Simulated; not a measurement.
NaTaO3 (cubic perovskite, Pm-3m), PBE (plane waves, PAW), all energies at zero smearing, with the estimated change up to a 700 eV cutoff added, with one set of potentials and settings (totals compare only within such a set). Cell of 5 atoms (1 Na, 1 Ta, 3 O): -13126.754 eV.

| element | reference phase | E (eV/atom) |
|---|---|---|
| Na | P6_3/mmc, 2 atoms in the cell | -1486.4171 |
| Ta | Im-3m, 1 atoms in the cell | -9932.2522 |
| O | C2/m, 4 atoms in the cell, spin-polarised | -565.0000 |

Formation energy per atom, worked out: (-13126.754 − 1×(-1486.4171) − 1×(-9932.2522) − 3×(-565.0000))/5 = -2.617 eV/atom (-252 kJ per mol of atoms), at 0 K, without zero-point energy or fitted corrections.

The first step of the workflow began from a Materials Project structure, measured or hypothetical; the Crystallography Open Database files this formula in space group No. 221, but the cells were not matched. Whether it is the stable phase at ambient conditions was not checked. Symmetry was held in the PBE relaxation; whether a distortion lowers the energy is not shown. The run is not spin-polarised. The references are the lowest solids computed at this level, not always the standard phases (solids in place of the gases). Scalar-relativistic: spin–orbit coupling is off unless named, which matters more the heavier the elements.

Potentials: the later of the program's two PAW sets.
